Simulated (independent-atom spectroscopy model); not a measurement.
X-ray reflectivity of CuO / SrTiO₃

Calculated: specular X-ray reflectivity by Parratt recursion with Névot-Croce roughness and Henke factors; no beam divergence or background; θ is the grazing angle of incidence, not 2θ. Photon energy 8047.8 eV; layers from the top.

```tsv
layer	density (g/cm³)	thickness (nm)	roughness of its top (nm)
CuO	6.25	2.4	0.5
SrTiO₃	5.12	substrate	0.41
```

(θ (°), log₁₀ R): (0.100, -0.01), (0.150, -0.01), (0.200, -0.02), (0.250, -0.03), (0.300, -0.10), (0.350, -0.76), (0.400, -1.16), (0.450, -1.45), (0.500, -1.67), (0.550, -1.87), (0.600, -2.04), (0.650, -2.20), (0.700, -2.34), (0.750, -2.48), (0.800, -2.61), (0.850, -2.73), (0.900, -2.85), (0.950, -2.97), (1.000, -3.09), (1.050, -3.21), (1.100, -3.33), (1.150, -3.45), (1.200, -3.57), (1.250, -3.69), (1.300, -3.81), (1.350, -3.93), (1.400, -4.05), (1.450, -4.17), (1.500, -4.29), (1.550, -4.42), (1.600, -4.54), (1.650, -4.65), (1.700, -4.77), (1.750, -4.87), (1.800, -4.97), (1.850, -5.07), (1.900, -5.15), (1.950, -5.22), (2.000, -5.29), (2.050, -5.35), (2.100, -5.41), (2.150, -5.47), (2.200, -5.52), (2.250, -5.57), (2.300, -5.63), (2.350, -5.68), (2.400, -5.74), (2.450, -5.80), (2.500, -5.87), (2.550, -5.94), (2.600, -6.01), (2.650, -6.09), (2.700, -6.17), (2.750, -6.26), (2.800, -6.35), (2.850, -6.45), (2.900, -6.55), (2.950, -6.65), (3.000, -6.77), (3.050, -6.89)

The reflectivity stays below one half from 0.35° on. Away from its ends the grid shows no minima deeper than 0.02 in log₁₀ R, and log₁₀ R is -6.9 at 3.05°.
